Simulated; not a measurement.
Crystals of one structure type (anti-fluorite) and one family of elements, relaxed and computed with PBEsol in a plane-wave PAW code.

| crystal | gap (eV) | electron conductivity mass (mₑ) |
|---|---|---|
| Cs2Se | 1.85 | ? |
| K2O | 1.87 | 0.39 |
| Na2O | 1.97 | 0.32 |
| Li2Te | 2.35 | 0.35 |
| K2S | 2.35 | 0.35 |
| Li2Se | 2.82 | 0.37 |
| Li2O | 4.88 | 0.51 |

Problem. Fit a straight line to ln m* against ln E_g and predict the withheld value.

Solution. Least squares on the 6 shown rows: ln m* = 0.39 × ln E_g + (-1.341), with a scatter of 8 %. For Cs2Se this gives 0.33. The run itself gave 0.32, within the scatter.

Standing as an ambient phase not checked: Cs2Se, anti-fluorite. All cells were relaxed under the symmetry of their starts (and spin orders); stability against distortions was not tested throughout. Scalar-relativistic: spin–orbit coupling is off unless named, which matters more the heavier the elements.

Potentials: the later of the program's two PAW sets.
